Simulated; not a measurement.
A run. Input:

Input:
```yaml
crystal:
  lattice:
    - [3.6997119277, 0.0, 0.0]
    - [-1.8498559638, 3.2040445161, 0.0]
    - [0.0, 0.0, 6.1355650626]
  atoms:
    - { symbol: Na, position: [0.3333333333, 0.6666666667, 0.25] }
    - { symbol: Na, position: [0.6666666667, 0.3333333333, 0.75] }
kpoints:
  mp_grid: { grid: [13, 13, 7] }
  band_path:
    path:
      - [[0.0, 0.0, 0.0], [0.5, 0.0, 0.0], [0.3333333333, 0.3333333333, 0.0], [0.0, 0.0, 0.0], [0.0, 0.0, 0.5], [0.5, 0.0, 0.5], [0.3333333333, 0.3333333333, 0.5], [0.0, 0.0, 0.5]]  # Γ-M-K-Γ-A-L-H-A
      - [[0.5, 0.0, 0.5], [0.5, 0.0, 0.0]]  # L-M
      - [[0.3333333333, 0.3333333333, 0.5], [0.3333333333, 0.3333333333, 0.0]]  # H-K
    npoints: 12
basis: { xc_grid: 2 }
hamiltonian:
  xc: pbesol
  pseudopotentials: { kind: paw }
scf:
  n_extra_bands: 8
  convergence: { dr2_threshold: 0.0000000001 }
  occupations: { method: gaussian, width: 0.1 }
checkpoint: { write: metal.run }
output:
  forces: true
  stress: true
  eigenvalues: true
  cutoff_correction: 700 eV
  dos:
    e_range: [-15.0, 12.0]
    de: 0.05
    nscf_kmesh: { grid: [19, 19, 10] }
    projected: { site_lists: { cell: [Na] } }
```

Output (shortened):

```
Pseudopotential: Na, paw, valence charge 9
Functional definition: PBEsol
Crystal: 2 atoms, lattice volume = 72.731 Å³
Basis set: ecut = 420 eV, 1401 PW (Γ), exchange–correlation on 50×50×90 points (8 copies of the dense FFT grid, shifted against one another)
Bands: 17, of which v1, the nominal top of the filled ones, is band 9 counted from 1 (8 counted from 0)
Symmetry: 24 space group operations
Space group: P63/mmc (ITA 194), of the structure as read, at distance tolerance 4.2e-5 Å
k-points: 84 of 1183
SCF iter   1: F=—  HF=-2951.742028 eV  |F-HF|=—  |Δ(HF+E_count)|=         —  Δρ=1.66e-3  dr2=9.18e-4  ethr=1.77e-3  ⟨swp⟩=4.8  Hψ=6803  notcnv=0  defer=84
preconditioner: auto → Kerker (q_TF=auto, 2.162 Å⁻¹)
SCF iter   2: F=—  HF=-2951.740683 eV  |F-HF|=—  |Δ(HF+E_count)|=   1.35e-3  Δρ=6.04e-4  dr2=1.82e-4  ethr=5.10e-6  ⟨swp⟩=2.2  Hψ=2534  notcnv=0  defer=90
SCF iter   3: F=—  HF=-2951.740652 eV  |F-HF|=—  |Δ(HF+E_count)|=   3.05e-5  Δρ=1.66e-4  dr2=2.52e-5  ethr=1.01e-6  ⟨swp⟩=2.0  Hψ=1759  notcnv=0  defer=90
SCF iter   4: F=—  HF=-2951.740660 eV  |F-HF|=—  |Δ(HF+E_count)|=   7.99e-6  Δρ=1.65e-4  dr2=8.33e-6  ethr=1.40e-7  ⟨swp⟩=2.0  Hψ=1905  notcnv=0  defer=90
SCF iter   5: F=—  HF=-2951.740656 eV  |F-HF|=—  |Δ(HF+E_count)|=   4.57e-6  Δρ=2.14e-5  dr2=1.83e-7  ethr=4.63e-8  ⟨swp⟩=2.0  Hψ=1905  notcnv=0  defer=90
SCF iter   6: F=—  HF=-2951.740654 eV  |F-HF|=—  |Δ(HF+E_count)|=   1.29e-6  Δρ=5.70e-6  dr2=1.60e-8  ethr=1.02e-9  ⟨swp⟩=2.2  Hψ=1991  notcnv=0  defer=90
SCF iter   7: F=—  HF=-2951.740654 eV  |F-HF|=—  |Δ(HF+E_count)|=   3.07e-9  Δρ=1.48e-6  dr2=1.04e-9  ethr=8.92e-11  ⟨swp⟩=2.0  Hψ=1905  notcnv=0  defer=90
SCF iter   8: F=-2951.740654 eV  HF=-2951.740654 eV  |F-HF|=3.64e-11  |Δ(HF+E_count)|=  3.26e-10  Δρ=3.13e-7  dr2=4.46e-11  ethr=1.00e-12  ⟨swp⟩=6.7  Hψ=6435  notcnv=0
SCF 1 converged in 8 iterations: F = -2951.740654 eV  dr2 = 4.46e-11
NSCF: frozen V_eff on 111 k-points
NSCF: frozen V_eff on 240 k-points
SCF converged after 8 iterations
Free energy (F): -2951.740654 eV
Harris-Foulkes:  -2951.740654 eV  (|F-HF|=3.64e-11)
Internal energy: -2951.736864 eV  (E = F + TS)
E sigma→0 (E₀):  -2951.738759 eV
Entropy (-TS):   -0.003790 eV (-1.895 meV/atom)
Estimated correction to a cutoff of 700 eV: -0.000676 eV
Fermi energy:    1.791856 eV
--- Per-component energies (eV) ---
  E_band       = -478.491153
  E_kinetic    = 240.407102
  E_local      = -2874.871703  (includes V_loc(G=0)·N_el)
  E_nonlocal   = 231.744044
  E_hartree    = 1049.863563
  E_xc         = -75.328959
  E_vxc        = -97.367091  (∫ρ·V_xc dr)
  E_paw        = -506.903287  (= ΣΔE_a)
  E_vpaw       = -78.130809  (= ΣTr[D̂ρ^β])
  E_aug_tail   = -0.000042  (compensation charges beyond the density's cutoff)
  E_ewald      = -1016.756970
  E_core_change = 0.109388  (= ΣΔE_core)
  E_smearing   = -0.003790  (= −TS)
  E_closure    = 0.000000  (closes the sum)
  Σ components = -2951.740654   (vs F -2951.740654, Δ=0.00e0)
  [band-id]    e_kinetic+e_local+e_nonlocal+2·e_hartree+e_vxc+e_vpaw+e_augmentation_tail = -478.491373   (vs E_band -478.491153, Δ=-2.19e-4)
--- Forces (eV/Å), atoms counted from 1 ---
  atom   1  Na     0.00000000     0.00000000     0.00000000
  atom   2  Na     0.00000000     0.00000000     0.00000000
  max |Σ_I F_I| component: 0.0 eV/Å
--- Stress (GPa, compression-positive) ---
        0.000388       0.000000       0.000000
        0.000000       0.000388       0.000000
        0.000000       0.000000       0.000139
  P = ⅓ Tr σ = 0.0003 GPa (0.003 kbar)
--- Band table (eV; the first three rows and the last of 84) ---
  k-point 0: bands = ["-50.9063", "-50.9044", "-23.0087", "-22.9780", "-22.9780", "-22.9732", "-22.9732", "-22.9723", "-1.5157", "2.2734", "2.6945", "12.0017", "12.0017", "12.3392", "12.4138", "12.4138", "13.7637"]
  k-point 1: bands = ["-50.9062", "-50.9045", "-23.0070", "-22.9778", "-22.9778", "-22.9741", "-22.9734", "-22.9734", "-1.4316", "1.4274", "3.6833", "11.4084", "12.0633", "12.0633", "12.4555", "12.4555", "13.2638"]
  k-point 2: bands = ["-50.9059", "-50.9047", "-23.0019", "-22.9792", "-22.9771", "-22.9771", "-22.9741", "-22.9741", "-1.1799", "0.5480", "4.9913", "9.7033", "12.2380", "12.2380", "12.5587", "12.5587", "13.3531"]
  k-point 83: bands = ["-50.9037", "-50.9037", "-23.0034", "-23.0033", "-22.9967", "-22.9946", "-22.9804", "-22.9798", "3.2685", "3.7121", "4.2117", "4.4586", "5.2213", "5.3777", "10.4855", "11.5068", "11.7650"]
```

Cost: around 18 core-seconds (rough) on shared cores.

Space group P6_3/mmc (hcp (Mg type)). The first step of the workflow began from a Materials Project structure, measured or hypothetical; the Crystallography Open Database files this formula in space group No. 194, but the cells were not matched. It is not the phase usual at ambient conditions (space group No. 229). The cell was relaxed with PBEsol under the symmetry of its start; whether a distortion lowers the energy is not shown.

Potentials: the later of the program's two PAW sets.

The program is a plane-wave DFT code.
